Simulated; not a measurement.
How far is this Ga2BAs3 from the hull?

The calculation used DFT PBE, scalar-relativistic, plane waves, PAW. All cells share a 420 eV cutoff and Γ-centred k meshes spaced at most about 0.3 Å⁻¹ (about 0.25 or finer for metals, 2π included). No spin polarisation.

Formation energies are uncorrected and refer to the elements' standard structures at the same level.

All energies are static (0 K, no zero-point motion). The reference form of As is held partly by dispersion forces, which this level lacks.

The competitors are the elements and 4 reference phases of this chemical system (from databases or known types: B6As, BAs, Ga3As, GaAs), relaxed at the same level; other known phases may be missing.

The candidate was reached from: random cell.

```
Ga B As
1.0
     4.81452    0.00000    0.00000
    -2.40726    4.16949    0.00000
     0.00000    0.00000    5.13574
Ga B As
2 1 3
Direct
  0.33333 0.66667 0.00000
  0.66667 0.33333 0.00000
  0.00000 0.00000 0.00000
  0.33333 0.66667 0.50000
  0.66667 0.33333 0.50000
  0.00000 0.00000 0.50000
```

Problem. Is it stable, and against what?

Solution. Not stable. Its formation energy is 0.576 eV/atom. The lowest competing mixture at this composition is this:

```csv
phase,space group,source,share of atoms,ΔE_f (eV/atom)
As,-,element,0.1389,-0.0005
B6As,R-3m (No. 166),Materials Project,0.1944,-0.174
GaAs,F-43m (No. 216),COD,0.6667,-0.352
```

The lowest database cell of As (-0.0005) lies slightly below the reference, hence the non-zero entry.

The mixture lies at -0.269 eV/atom, and the candidate lies 0.84 eV/atom above it (0.85 eV/atom from unrounded values). The candidate matches no cell in the subsets of the Crystallography Open Database and the Materials Project at hand. A phase this far over the hull is unlikely to be made.
